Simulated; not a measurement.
AcSe, relaxed from a wurtzite start to space group P6_3/mmc (read at 0.02 Å)

Level of theory: DFT, PBE, scalar-relativistic, no spin polarisation; plane waves to 600 eV with PAW datasets, 6×6×2 k-mesh, Gaussian smearing of 0.05 eV. The datasets are the program's generated set soft_2.

```yaml
crystal:
  lattice:
    - [5.34220, 0.00000, 0.00000]
    - [-2.67110, 4.62648, 0.00000]
    - [0.00000, 0.00000, 12.54807]
  atoms:
    - { symbol: Ac, position: [0.66667, 0.33333, 0.03131] }
    - { symbol: Ac, position: [0.33333, 0.66667, 0.28131] }
    - { symbol: Se, position: [0.66667, 0.33333, 0.28129] }
    - { symbol: Se, position: [0.33333, 0.66667, 0.03129] }
    - { symbol: Ac, position: [0.66667, 0.33333, 0.53131] }
    - { symbol: Ac, position: [0.33333, 0.66667, 0.78131] }
    - { symbol: Se, position: [0.66667, 0.33333, 0.78129] }
    - { symbol: Se, position: [0.33333, 0.66667, 0.53129] }
```

The cell came from substitution into a structure type; whether the compound takes it is for experiment to say.

The cell above (space group P6_3/mmc at a tolerance of 0.05 Å) comes from a relaxation within its symmetry on a finer mesh. All atoms were then moved at random (spread 0.15 Å) and the cell was relaxed without symmetry at fixed volume.

What does it relax into?

It doesn't stay. The energy falls by 2.7 meV/atom and the symmetry goes from P6_3/mmc to Cmcm (No. 63, tolerance 0.05 Å). It stays metallic.

The relaxed cell:

```cif
data_structure
_symmetry_space_group_name_H-M 'P 1'
_symmetry_Int_Tables_number 1
_cell_length_a 5.4862
_cell_length_b 5.4967
_cell_length_c 12.6012
_cell_angle_alpha 89.999
_cell_angle_beta 90.007
_cell_angle_gamma 125.299
_cell_volume 310.13
loop_
_atom_site_label
_atom_site_type_symbol
_atom_site_fract_x
_atom_site_fract_y
_atom_site_fract_z
_atom_site_occupancy
Ac1 Ac 0.66834 0.34617 0.02829 1
Ac2 Ac 0.35568 0.66182 0.27824 1
Se1 Se 0.67059 0.34531 0.27832 1
Se2 Se 0.35347 0.66273 0.02827 1
Ac3 Ac 0.66838 0.34619 0.52831 1
Ac4 Ac 0.35568 0.66178 0.77829 1
Se3 Se 0.67058 0.34526 0.77830 1
Se4 Se 0.35343 0.66268 0.52827 1
```

Conventional cell at that tolerance: a = 5.05 Å, b = 9.76 Å, c = 6.30 Å, α = 90.00°, β = 90.00°, γ = 90.00°.

```json
{"step (a selection, trial steps included)": "1", "E − E(end) (meV/atom)": "82.0"}
{"step (a selection, trial steps included)": "2", "E − E(end) (meV/atom)": "12.6"}
{"step (a selection, trial steps included)": "3", "E − E(end) (meV/atom)": "2.7"}
{"step (a selection, trial steps included)": "4", "E − E(end) (meV/atom)": "0.6"}
{"step (a selection, trial steps included)": "5", "E − E(end) (meV/atom)": "5.1"}
{"step (a selection, trial steps included)": "6", "E − E(end) (meV/atom)": "0.7"}
{"step (a selection, trial steps included)": "7", "E − E(end) (meV/atom)": "0.2"}
{"step (a selection, trial steps included)": "8", "E − E(end) (meV/atom)": "0.7"}
{"step (a selection, trial steps included)": "9", "E − E(end) (meV/atom)": "0.1"}
{"step (a selection, trial steps included)": "10", "E − E(end) (meV/atom)": "0.5"}
{"step (a selection, trial steps included)": "11", "E − E(end) (meV/atom)": "0.0"}
{"step (a selection, trial steps included)": "12", "E − E(end) (meV/atom)": "0.0"}
```

Scalar-relativistic only: spin–orbit splittings of the heavy atoms' levels are missing. The k-mesh is coarse, so small energy differences aren't converged.

Wall-clock times with 8 atoms in the input, where recorded: PBE single point, 35 s; PBE fixed-volume relaxation, 27 min. They ran on 2 threads (processor not recorded). This isn't a like-for-like benchmark. The program was a development build.
